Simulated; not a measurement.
Input file for the program:

Input:
```yaml
crystal:
  lattice:
    - [7.4302437278, 1.8396073034, 0.0]
    - [-7.4302437278, 1.8396073034, 0.0]
    - [-3.3827522381, 0.0, 8.8621832519]
  atoms:
    - { symbol: Nb, position: [0.0, 0.0, 0.0] }
    - { symbol: Nb, position: [0.6380537656, 0.3619462344, 0.2891929297] }
    - { symbol: Nb, position: [0.3619462344, 0.6380537656, 0.7108070703] }
    - { symbol: Te, position: [0.6475072484, 0.3524927516, 0.0130883052] }
    - { symbol: Te, position: [0.3524927516, 0.6475072484, 0.9869116948] }
    - { symbol: Te, position: [0.2947353706, 0.7052646294, 0.3813067778] }
    - { symbol: Te, position: [0.7052646294, 0.2947353706, 0.6186932222] }
    - { symbol: Te, position: [0.9949056625, 0.0050943375, 0.6936801259] }
    - { symbol: Te, position: [0.0050943375, 0.9949056625, 0.3063198741] }
kpoints:
  mp_grid: { grid: [12, 12, 5] }
hamiltonian:
  xc: r2scan
  dispersion: d4
  pseudopotentials: { kind: paw }
scf:
  occupations: { method: gaussian, width: 0.05 }
relax:
  f_tol: 0.002
  max_steps: 60
  cell: { stress_tol: 0.008 }
output: { eigenvalues: true }
```

Output (shortened):

```
basis.fft_grid_basis auto: the FFT boxes are laid along the combinations [[1, 1, 0], [0, 1, 0], [0, 0, 1]] of the cell's own vectors, 3.679, 7.655 and 9.486 Å …
Pseudopotential: Nb, paw, valence charge 13
Pseudopotential: Te, paw, valence charge 16
Functional definition: r2SCAN
Crystal: 9 atoms, lattice volume = 242.270 Å³
Basis set: ecut = 500 eV, 6157 PW (Γ), FFT grids on a1+a2, a2, a3, exchange–correlation on 108×240×288 points (64 copies of the dense FFT grid, shifted against one another)
Bands: 81, of which v1, the nominal top of the filled ones, is band 68 counted from 1 (67 counted from 0)
Symmetry: 4 space group operations
Space group: C2/m (ITA 12), of the structure as read, at distance tolerance 6.2e-5 Å
k-points: 199 of 720
SCF 1 converged in 8 iterations: F = -55666.029508 eV  dr2 = 4.01e-8
relax step   1: F+E_penalty+E_count = -55666.02950785 eV  Δ(F+E_penalty+E_count) = +0.000e0 eV  max|allowed force component| = 1.611e-2 eV/Å  Δτ_max = 0.0000 Å  P = -0.003 GPa  Ω = 242.270 Å³  (8 SCF iters, dr2 threshold 1.00e-7 eV, accepted)
Crystal: 9 atoms, lattice volume = 242.757 Å³
Basis set: ecut = 500 eV, 6165 PW (Γ), FFT grids on a1+a2, a2, a3, exchange–correlation on 108×240×288 points (64 copies of the dense FFT grid, shifted against one another)
SCF 2 converged in 7 iterations: F = -55666.029202 eV  dr2 = 3.89e-9
relax step   2: F+E_penalty+E_count = -55666.02920181 eV  Δ(F+E_penalty+E_count) = +3.060e-4 eV  max|allowed force component| = 3.753e-2 eV/Å  Δτ_max = 0.0069 Å  P = +0.008 GPa  Ω = 242.757 Å³  energy of the carried Pulay correction = -1.048e-4 eV  (7 SCF …
Crystal: 9 atoms, lattice volume = 242.318 Å³
SCF 3 converged in 10 iterations: F = -55666.029640 eV  dr2 = 1.62e-12
relax step   3: F+E_penalty+E_count = -55666.02964038 eV  Δ(F+E_penalty+E_count) = -1.325e-4 eV  max|allowed force component| = 2.886e-3 eV/Å  Δτ_max = 0.0028 Å  P = +0.006 GPa  Ω = 242.318 Å³  energy of the carried Pulay correction = -1.048e-5 eV  (10 SCF iters, accepted)
Crystal: 9 atoms, lattice volume = 242.335 Å³
Basis set: ecut = 500 eV, 6155 PW (Γ), FFT grids on a1+a2, a2, a3, exchange–correlation on 108×240×288 points (64 copies of the dense FFT grid, shifted against one another)
SCF 4 converged in 7 iterations: F = -55666.029654 eV  dr2 = 3.41e-11
relax step   4: F+E_penalty+E_count = -55666.02965412 eV  Δ(F+E_penalty+E_count) = -1.374e-5 eV  max|allowed force component| = 2.159e-3 eV/Å  Δτ_max = 0.0015 Å  P = -0.002 GPa  Ω = 242.335 Å³  energy of the carried Pulay correction = -1.404e-5 eV  (7 SCF …
Crystal: 9 atoms, lattice volume = 242.342 Å³
SCF 5 converged in 7 iterations: F = -55666.029659 eV  dr2 = 1.09e-10
relax step   5: F+E_penalty+E_count = -55666.02965892 eV  Δ(F+E_penalty+E_count) = -4.800e-6 eV  max|allowed force component| = 3.217e-3 eV/Å  Δτ_max = 0.0023 Å  P = +0.001 GPa  Ω = 242.342 Å³  energy of the carried Pulay correction = -1.565e-5 eV  (7 SCF …
Crystal: 9 atoms, lattice volume = 242.340 Å³
SCF 6 converged in 6 iterations: F = -55666.029662 eV  dr2 = 1.22e-10
relax step   6: F+E_penalty+E_count = -55666.02966209 eV  Δ(F+E_penalty+E_count) = -3.173e-6 eV  max|allowed force component| = 8.772e-4 eV/Å  Δτ_max = 0.0007 Å  P = +0.000 GPa  Ω = 242.340 Å³  energy of the carried Pulay correction = -1.514e-5 eV  (6 SCF …
Crystal: 9 atoms, lattice volume = 242.340 Å³
SCF 7 converged in 6 iterations: F = -55666.029676 eV  dr2 = 8.31e-14
relax step   7: F+E_penalty+E_count = -55666.02967586 eV  Δ(F+E_penalty+E_count) = -1.377e-5 eV  max|allowed force component| = 8.657e-4 eV/Å  Δτ_max = 0.0000 Å  P = +0.000 GPa  Ω = 242.340 Å³  stress off target by 1.03e-3 GPa  SCF on the basis re-selected at …
SCF converged after 6 iterations
Stability not checked: this state was not tested for a lower state beside it, because too few of the mixer's solves of this state at the end of the SCF gave a …
Free energy (F): -55666.029676 eV
Harris-Foulkes:  -55666.029676 eV  (|F-HF|=7.28e-12)
Internal energy: -55666.024820 eV  (E = F + TS)
E sigma→0 (E₀):  -55666.027248 eV
Entropy (-TS):   -0.004856 eV (-0.540 meV/atom)
Fermi energy:    11.389046 eV
--- Per-component energies (eV) ---
  E_band       = -1886.275471
  E_kinetic    = 2261.217909
  E_local      = -10262.359045  (includes V_loc(G=0)·N_el)
  E_nonlocal   = -1502.338014
  E_hartree    = 5793.247719
  E_xc         = -1200.103077
  E_vxc        = -1378.490217  (∫ρ·V_xc dr)
  E_paw        = -37391.093475  (= ΣΔE_a)
  E_vpaw       = -2675.341787  (= ΣTr[D̂ρ^β])
  E_aug_tail   = -0.000215  (compensation charges beyond the density's cutoff)
  E_vtau       = 84.540474  (kinetic-family band-sum trace: ∫τ·v_τ [+ j·A + Jᵃ·Aᵃ] dr)
  E_ewald      = -13364.352970
  E_disp       = -1.375492  (pairwise vdW)
  E_core_change = 1.131841  (= ΣΔE_core)
  E_smearing   = -0.004856  (= −TS)
  E_closure    = 0.000000  (closes the sum)
  Σ components = -55666.029676   (vs F -55666.029676, Δ=0.00e0)
--- Forces (eV/Å), atoms counted from 1 ---
  atom   1  Nb     0.00000000     0.00000000     0.00000000
  atom   2  Nb    -0.00086570     0.00000000     0.00041665
  atom   3  Nb     0.00086570     0.00000000    -0.00041665
  atom   4  Te     0.00048290     0.00000000    -0.00029273
  atom   5  Te    -0.00048290     0.00000000     0.00029273
  atom   6  Te     0.00022141     0.00000000    -0.00010932
  atom   7  Te    -0.00022141     0.00000000     0.00010932
  atom   8  Te    -0.00069047     0.00000000     0.00030779
  atom   9  Te     0.00069047     0.00000000    -0.00030779
  max |Σ_I F_I| component: 0.0 eV/Å
--- Stress (GPa, compression-positive) ---
        0.000508       0.000000       0.000441
        0.000000      -0.000730       0.000000
        0.000441       0.000000       0.000653
  P = ⅓ Tr σ = 0.0001 GPa (0.001 kbar)
--- Band table (eV; the first three rows and the last of 199) ---
  k-point 0: bands = ["-45.6535", "-45.6506", "-45.5871", "-26.2675", "-26.2656", "-26.2568", "-26.2554", "-26.2208", "-26.2193", "-26.2138", "-26.2121", "-26.2028", "-26.2026", "-26.1949", "-26.1941", "-26.1936", "-26.1932", "-26.1751", "-26.1747", …
  k-point 1: bands = ["-45.6535", "-45.6507", "-45.5871", "-26.2675", "-26.2656", "-26.2568", "-26.2554", "-26.2217", "-26.2185", "-26.2137", "-26.2122", "-26.2028", "-26.2026", "-26.1949", "-26.1941", "-26.1937", "-26.1932", "-26.1751", "-26.1751", …
  k-point 2: bands = ["-45.6533", "-45.6508", "-45.5871", "-26.2675", "-26.2656", "-26.2568", "-26.2554", "-26.2225", "-26.2177", "-26.2135", "-26.2124", "-26.2028", "-26.2025", "-26.1948", "-26.1941", "-26.1938", "-26.1931", "-26.1756", "-26.1752", …
  k-point 198: bands = ["-45.6535", "-45.6506", "-45.5871", "-26.2716", "-26.2617", "-26.2570", "-26.2551", "-26.2227", "-26.2171", "-26.2145", "-26.2122", "-26.2033", "-26.2020", "-26.1950", "-26.1937", "-26.1936", "-26.1931", "-26.1756", "-26.1753", …
--- Relaxed structure (6 steps of the walk, 5 accepted, 1 SCFs on fresh bases) ---
  F+E_penalty+E_count = -55666.02967586 eV   max|allowed force component| = 8.657e-4 eV/Å   (the final SCF, on the basis selected at the relaxed cell)
  cell:  # Å, volume = 242.3399 Å³
    - [7.420179701580841, 1.841065597896826, -0.006527774784431045]
    - [-7.420179701580841, 1.841065597896826, 0.006527774784431045]
    - [-3.385956201525928, -2.341243129541949e-18, 8.872727273585788]
  atoms:
    - { symbol: Nb, position: [0.0, 0.0, -1.607733351119896e-56] }
    - { symbol: Nb, position: [0.6380282625706399, 0.36197173742935995, 0.28932797471186644] }
    - { symbol: Nb, position: [0.36197173742936006, 0.6380282625706398, 0.7106720252881334] }
    - { symbol: Te, position: [0.6476281293913587, 0.35237187060864084, 0.013628624991203793] }
    - { symbol: Te, position: [0.35237187060864084, 0.6476281293913587, 0.9863713750087958] }
    - { symbol: Te, position: [0.295022792840427, 0.7049772071595727, 0.38168310853801957] }
    - { symbol: Te, position: [0.7049772071595728, 0.29502279284042693, 0.61831689146198] }
    - { symbol: Te, position: [0.9950741806014268, 0.004925819398572867, 0.6940745026651812] }
    - { symbol: Te, position: [0.004925819398572839, 0.9950741806014267, 0.30592549733481866] }
```

Cost: very roughly 40 core-minutes on shared cores.

The workflow started from a Materials Project entry (that database holds measured and hypothetical structures alike); the Crystallography Open Database files this formula in space group No. 12, but the cells were not matched. Whether it is the stable phase at ambient conditions was not checked. The cell was relaxed with r²SCAN+D4 under the symmetry of its start; whether a distortion lowers the energy is not shown. The run is not spin-polarised. Scalar-relativistic: spin–orbit coupling is off unless named, which matters more the heavier the elements.

Potentials: the later of the program's two PAW sets.

The program is a plane-wave DFT code.
